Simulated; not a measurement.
Computed with an electronic-structure code, DFT PBE, scalar-relativistic, plane waves, PAW. Settings: cutoff 420 eV, Γ-centred meshes spaced at most about 0.3 Å⁻¹, and about 0.25 Å⁻¹ or finer for metals (2π included), Gaussian smearing. Spin is collinear.

These are static total energies at zero pressure.

Two forms of Gd₃SiO were relaxed alike.

A. (parallel moments up to 6.8 μB, small opposite ones on other atoms)

```
Gd Si O
1.0
     4.72834    0.00000    0.00000
     0.00000    4.72834    0.00000
     0.00000    0.00000    4.72834
Gd Si O
3 1 1
Direct
  0.50000 0.00000 0.00000
  0.00000 0.50000 0.00000
  0.00000 0.00000 0.50000
  0.50000 0.50000 0.50000
  0.00000 0.00000 0.00000
```

B. (parallel moments up to 6.9 μB, with smaller opposite ones on O)

```
Gd Si O
1.0
     5.38877    0.00000    0.00000
     0.00000    5.38877    0.00000
     0.00000    0.00000    5.38877
Gd Si O
3 1 1
Direct
  0.00000 0.00000 0.50000
  0.50000 0.00000 0.00000
  0.00000 0.50000 0.00000
  0.00000 0.00000 0.00000
  0.50000 0.50000 0.50000
```

Question: Which arrangement of the elements on these sites is preferred, and by what margin?

Answer: A is lower, by 1.47 eV/atom. The two share one framework of sites and differ in which element sits where. A has the antiperovskite type, space group Pm-3m (No. 221), 21.1 Å³/atom and no gap on its mesh; B has the antiperovskite type, space group Pm-3m (No. 221), 31.3 Å³/atom and no gap. Counting Gd or Si atoms around O (for each partner element, those within 1.25 times its shortest distance or 1.15 times the sum of covalent radii, where it is the nearest in units of that sum or under 1.3; the shortest distance is added where it exceeds 1.18 times the sum of covalent radii), A has O 6 and B has O 12 from 3.8 Å. The denser one is the lower, and pressure would at first widen the difference. In A, Gd is surrounded by 2 O at 2.36 Å, 4 Si at 3.34 Å and 8 Gd at 3.34 Å; Si has 12 Gd at 3.34 Å; O has 6 Gd at 2.36 Å. In B, Gd is surrounded by 2 Si at 2.69 Å, 4 O at 3.81 Å and 8 Gd at 3.81 Å; Si has 6 Gd at 2.69 Å; O is surrounded by 12 Gd at 3.81 Å (long against the sum of covalent radii). Both come from invented guesses.

The 4f shell of Gd is treated without a Hubbard U, which places its levels poorly. Another magnetic order may lie lower. Cells relaxed within their symmetry can be saddle points.
